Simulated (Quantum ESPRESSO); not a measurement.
**Kohn-Sham bands of PbI₂ (R-3m)**

```
PbI2
1.0
   -2.31330     4.00675     0.00000
   -4.62660     0.00000     0.00000
   -2.31330     1.33558     7.34786
Pb I
1 2
Direct
  0.00000   0.00000   0.00000
  0.24865   0.24865   0.25404
  0.75135   0.75135   0.74596
```

Materials Project entry mp-22883; symmetrised, unrelaxed at this level. COD (Crystallography Open Database) has the formula in 4 space groups, this one among them (matched by group alone). Level: PBEsol, no spin polarisation, no spin-orbit coupling; pw.x of Quantum ESPRESSO at 56 Ry with PseudoDojo potentials, 8×8×8 k-points, Wannier90. Density: 8×8×8 mesh, cold smearing 0.01 Ry. Spin-orbit coupling is left out although heavy elements are present.

**Question.** List the Kohn-Sham levels between −8 and 5.3 eV relative to the valence-band maximum at the high-symmetry points, as a band run of pw.x on that density gives them (levels within 2 meV counted together).

**Answer.** 
```tsv
point	k (reciprocal lattice)	levels (eV)
Γ	0.000 0.000 0.000	-6.72, -0.92, -0.81 (×2), -0.68 (×2), -0.63, 2.45, 3.31 (×2)
T	0.000 0.000 0.500	-6.63, -1.49, -0.91 (×2), -0.57 (×2), 0.00, 2.28, 3.34 (×2)
H_2	-0.311 -0.623 0.189	-7.29, -2.58, -2.40, -2.07, -0.96, -0.90, -0.23, 3.55, 4.01, 4.40
H_0	-0.377 -0.689 -0.189	-7.29, -2.58, -2.40, -2.07, -0.96, -0.90, -0.23, 3.55, 4.01, 4.40
L	0.000 -0.500 0.000	-7.22, -2.75, -1.90, -1.65, -1.22, -0.83, -0.42, 3.20, 4.11, 4.38
S_0	-0.344 -0.689 -0.344	-7.29, -2.51, -2.48, -2.09, -1.01, -0.88, -0.19, 3.65, 3.92, 4.41
S_2	-0.344 -0.656 0.000	-7.29, -2.51, -2.48, -2.09, -1.01, -0.88, -0.19, 3.65, 3.92, 4.41
F	-0.500 -0.500 0.000	-7.24, -2.96, -1.78, -1.62, -0.92, -0.62, -0.56, 2.92, 3.83, 4.20
```
